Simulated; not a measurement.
Values for one crystal, relaxed and computed with DFT-PBEsol with PAW potentials; other levels are named.

```yaml
volume_per_atom: 28.45 Å³
electronic_character: no gap, with almost no states at the Fermi level (zero-gap or semimetallic)
Density of states at the Fermi level: 0.00 states/eV per atom (mean over ±0.08 eV)
Formation energy from the elements (no fitted shifts): -0.13 eV/atom
Pressure derivative B′: 4.7
Bulk modulus (Birch–Murnaghan fit): 521 kbar
```

Question: Which compound is it?
A. GaAs, Pa-3 (Ga on 8c, As on 8c)
B. InGa3Sb3As, Pmm2 (Pearson symbol oP8)
C. InMo2N, P6_3/mmc (In on 2d, Mo on 4f, N on 2a)
D. NbAs, I4_1md (Nb on 4a, As on 4a)

Answer: B, InGa3Sb3As, Pmm2 (Pearson symbol oP8)

The start of the workflow was typed in or built on a structure type; neither database checked (COD, Materials Project) lists it. Whether it is the stable phase at ambient conditions was not checked. The cell was relaxed with PBEsol under the symmetry of its start; its stability against distortions is not shown here. The references are the lowest solids computed at this level, not always the standard phases. Scalar-relativistic: spin–orbit coupling is off unless named, which matters more the heavier the elements.

Potentials: the earlier of the program's two PAW sets. The files were generated under PBE; for other functionals the program regenerates the frozen cores, and for LDA and PBEsol the local potential too.
